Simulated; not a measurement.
**TePb2S (ordering on rocksalt) by several functionals**

All numbers come from an electronic-structure code. The cell comes from a prototype generator: it can be a known phase or a hypothetical one. No magnetic order is allowed.

Structure: an ordered 4-atom cell of TePb2S on the rocksalt lattice (R-3m), at its r2SCAN minimum. S is surrounded by 6 Pb at 3.02 Å; Te is surrounded by 6 Pb at 3.23 Å; Pb is surrounded by 3 S at 3.02 Å and 3 Te at 3.23 Å.

Space group R-3m:H (No. 166). a = 4.422 Å, b = 4.422 Å, c = 21.616 Å, α = 90.00°, β = 90.00°, γ = 120.00°

| atom | site | symmetry | x | y | z |
| --- | --- | --- | --- | --- | --- |
| S | 3a | -3m | 0.0000 | 0.0000 | 0.0000 |
| Te | 3b | -3m | 0.6667 | 0.3333 | 0.8333 |
| Pb | 6c | 3m | 0.3333 | 0.6667 | 0.9252 |

Relaxed lattice by functional, symmetry kept:
```
functional  k mesh  a (Å)   c (Å)  volume (Å³/atom)
       PBE   6×6×6  4.442  21.779             31.01
    r2SCAN   6×6×6  4.422  21.616             30.51
```

On this one geometry the levels give:
```
  level  k mesh             gap (eV)      kind  edges  least direct gap (eV)       rough cost
    PBE   8×8×8                 0.61  indirect  Γ → F                   0.63  40 core-seconds
PBE+SOC   8×8×8  none (overlap 0.01)         –      –                      –   3 core-minutes
 r2SCAN   8×8×8                 0.88  indirect  Γ → F                   0.90  70 core-seconds
```
PBE, PBE+SOC: smearing of 0.02 eV; the others have fixed occupations.
Wave cutoffs: 420 eV, 500 eV (r2SCAN).
Costs come from shared machines and give only the order; PBE's includes the band path.

With r2SCAN the valence top lies at Γ and the conduction bottom at F, 0.88 eV higher; the smallest vertical gap, at F, is 0.90 eV. Spin-orbit coupling changes the PBE gap by -0.62 eV, and no gap is left.

Spin-orbit coupling changes the least gap by -0.62 eV, while at T the distance between the top filled and the lowest empty level goes from 3.07 to 1.95 eV: it reshapes the band edges, and can invert them, so it can't be left out. Direct and least gap lie within 0.04 eV at some levels, so the kind of gap isn't settled.

Only the levels marked +SOC include spin-orbit coupling.

Gaps or overlaps of about a tenth of an eV are at the limit of these meshes: between the points read a gap can be smaller or closed.
